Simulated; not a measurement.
# Data sheet: MgSe (DFT)

MgSe:
```xyz
4
Lattice="4.2569 0.0000 0.0000 -2.1284 3.6865 0.0000 0.0000 0.0000 6.8652" Properties=species:S:1:pos:R:3 pbc="T T T"
Mg     2.1284     1.2288     0.0140
Mg     0.0000     2.4577     3.4466
Se     2.1284     1.2288     4.2781
Se     0.0000     2.4577     0.8455
```

Space group P6_3mc (No. 186), wurtzite; conventional cell a = 4.257 Å, b = 4.257 Å, c = 6.865 Å, α = 90.00°, β = 90.00°, γ = 120.00°.

Method: PBE in a plane-wave PAW code. Structure relaxed to zero pressure with the same functional. Other levels are named where they apply.

Cell and energy:

```json
{
  "volume_per_atom": "26.93 Å³",
  "density": "3.18 g/cm³",
  "Formation energy from the elements (no fitted shifts)": "-1.26 eV/atom"
}
```

Electronic structure:

```json
{
 "band_gap": "2.56 eV (direct)",
 "valence_band_maximum": "at Γ",
 "conduction_band_minimum": "at Γ",
 "electron_effective_mass": "0.18, 0.20, 0.20 mₑ (principal values)",
 "hole_effective_mass": "0.19, 3.4, 3.4 mₑ (principal values)"
}
```

Mechanics:

```json
{
 "Bulk modulus (Birch–Murnaghan fit)": "44.9 GPa",
 "Pressure derivative B′": "4.1"
}
```

The cell is a constructed one: a structure type filled with these elements; the Crystallography Open Database copy checked does not list it. COD files the formula under space group No. 225. Whether it is the stable phase at ambient conditions was not checked. The cell was relaxed with PBE under the symmetry of its start; whether a distortion lowers the energy is not shown. The references are the lowest solids computed at this level, not always the standard phases. Scalar-relativistic: spin–orbit coupling is off unless named, which matters more the heavier the elements.

Potentials: the later of the program's two PAW sets.
